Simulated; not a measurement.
A starting guess for HgPd:

```yaml
crystal:
  lattice:
    - [3.02600, 0.00000, 0.00000]
    - [0.00000, 3.02600, 0.00000]
    - [0.00000, 0.00000, 3.70200]
  atoms:
    - { symbol: Hg, position: [0.00000, 0.00000, 0.00000] }
    - { symbol: Pd, position: [0.50000, 0.50000, 0.50000] }
```

Q: What pressure does r²SCAN in a plane-wave PAW code find here?

A: 4.4 GPa.

Q: Cell and atoms are relaxed under the start's symmetry. What changes?

A: The volume grows by 3.2 % and the energy changes by -8 meV/atom; space group P4/mmm. Structure at the end of this first relaxation, on a coarse k-mesh:
```yaml
crystal:
  lattice:
    - [3.04227, 0.00000, 0.00000]
    - [0.00000, 3.04227, 0.00000]
    - [0.00000, 0.00000, 3.77969]
  atoms:
    - { symbol: Hg, position: [0.00000, 0.00000, 0.00000] }
    - { symbol: Pd, position: [0.50000, 0.50000, 0.50000] }
```

The workflow started from an entry of the Crystallography Open Database (COD). Its standing as an ambient phase is unchecked. Symmetry was held in the r²SCAN relaxation; its stability against distortions is not shown here. No spin polarisation was allowed. Scalar-relativistic: spin–orbit coupling is off unless named, which matters more the heavier the elements.

Potentials: the later of the program's two PAW sets.
